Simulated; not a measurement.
A starting guess for RuRhN2:

```
CELL_PARAMETERS angstrom
      1.42799     0.82445     6.00550
     -1.42799     0.82445     6.00550
      0.00000    -1.64890     6.00550
ATOMIC_POSITIONS crystal
  Ru 0.50000 0.50000 0.50000
  Rh 0.00000 0.00000 0.00000
  N  0.88776 0.88776 0.88776
  N  0.11224 0.11224 0.11224
```

Spin-polarised; directions of the starting spins, atom by atom: ↑ ↑ 0 0.

Problem. What pressure and largest force component does the unnamed program at the PBE level (PAW) find here?

Solution. 32.0 GPa and 4.96 eV/Å.

Problem. Cell and atoms are relaxed under the start's symmetry. What changes?

Solution. The volume grows by 3.0 % and the energy changes by -331 meV/atom; space group R-3m. Structure at the end of this first relaxation, on a coarse k-mesh:
```
CELL_PARAMETERS angstrom
      1.40200     0.80945     6.41565
     -1.40200     0.80945     6.41565
      0.00000    -1.61889     6.41565
ATOMIC_POSITIONS crystal
  Ru 0.50000 0.50000 0.50000
  Rh 0.00000 0.00000 0.00000
  N  0.89984 0.89984 0.89984
  N  0.10016 0.10016 0.10016
```

The start of the workflow was typed in or built on a structure type; neither database checked (COD, Materials Project) lists it. Whether it is the stable phase at ambient conditions was not checked. The cell was relaxed with PBE under the symmetry of its start; whether a distortion lowers the energy is not shown. The workflow began spin-polarised and lost its moments. Its formation energy is positive at this level, so the cell may be metastable or incomplete.

Potentials: the later of the program's two PAW sets.
